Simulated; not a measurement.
## AlInSbN2: balancing the decomposition

Computed with an electronic-structure code, DFT PBE, scalar-relativistic, plane waves, PAW. All cells share a 420 eV cutoff and Γ-centred k meshes spaced at most about 0.3 Å⁻¹ (about 0.25 or finer for metals, 2π included). No spin polarisation.

The zero of energy is the elements' standard structures at the same level (N₂ as a molecule); no fitted shifts are applied.

These are static total energies at zero pressure. Weakly bound directions are ill-defined at this level, which has no dispersion term (AlInSbN2 P3m1). These runs have no spin–orbit coupling, which can matter for Sb. In AlInSbN2 P3m1 an odd number of electrons in the primitive cell allows no gap without spin; a larger cell or a magnetic state could open one.

A trial structure of AlInSbN2 (reached from: TbZnAgAs2 type (P3m1); relaxed: space group P3m1 (No. 156), a = 3.197 Å, c = 9.416 Å) has a formation energy of -0.154 eV/atom. At its composition the lowest mixture among the elements and 13 reference phases computed alike (others may be missing) consists of these:

| phase | source | ΔE_f (eV/atom) |
| --- | --- | --- |
| N2 (gas) | element | 0.000 |
| AlN (P6_3mc) | COD | -1.368 |
| InSb (F-43m) | COD | -0.128 |

Problem. Write the balanced decomposition and find its energy per atom, per formula unit and per mole of formula units.

Solution. Balancing Al, In, Sb and N gives 2 AlInSbN2 → N2 + 2 AlN + 2 InSb. The left side holds 10 atoms, and the products take 2/10 (N2), 4/10 (AlN) and 4/10 (InSb) of them. The mixture therefore lies at 2/10 × (0.000) + 4/10 × (-1.368) + 4/10 × (-0.128) = -0.598 eV/atom. The reaction energy is -0.598 − (-0.154) = -0.444 eV/atom. Times 5 atoms that is -2.220 eV per AlInSbN2, and times 96.485 it is -214 kJ per mole of AlInSbN2. Decomposition is downhill, so the trial structure is unstable against this mixture. Entropy of the gas would favour the products further at finite temperature.
